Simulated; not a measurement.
Problem. Each is relaxed and computed with DFT-PBE with PAW potentials. Which is the only one with a gap?
A. MoSe2, P6_3/mmc (Mo on 2c, Se on 4f)
B. SiMo3, A15 (Cr3Si type)
C. InMo2C, P6_3/mmc (In on 2d, Mo on 4f, C on 2a)
D. AlMo2C, P6_3/mmc (Al on 2d, Mo on 4f, C on 2a)

Solution. A, MoSe2, P6_3/mmc (Mo on 2c, Se on 4f). MoSe2: gap 1.41 eV; AlMo2C: metal; InMo2C: metal; SiMo3: metal. Typed or built starts, not in the databases checked: AlMo2C, P6_3/mmc (Al on 2d, Mo on 4f, C on 2a); InMo2C, P6_3/mmc (In on 2d, Mo on 4f, C on 2a). Relaxed far from the usual cell of the phase: MoSe2, P6_3/mmc (Mo on 2c, Se on 4f). Weakly bound layers, chains or molecules computed without a dispersion correction, so cells and soft constants are ill determined: MoSe2, P6_3/mmc (Mo on 2c, Se on 4f). Its layers drifted apart (c = 15.13 Å), which widens the gap towards that of a single layer; bulk MoSe2 at its usual spacing has a clearly smaller PBE gap. All cells were relaxed under the symmetry of their starts (and spin orders); stability against distortions was not tested throughout. Rows with no word on spin ran without spin polarisation. Scalar-relativistic: spin–orbit coupling is off unless named, which matters more the heavier the elements.

Potentials: the earlier of the program's two PAW sets.
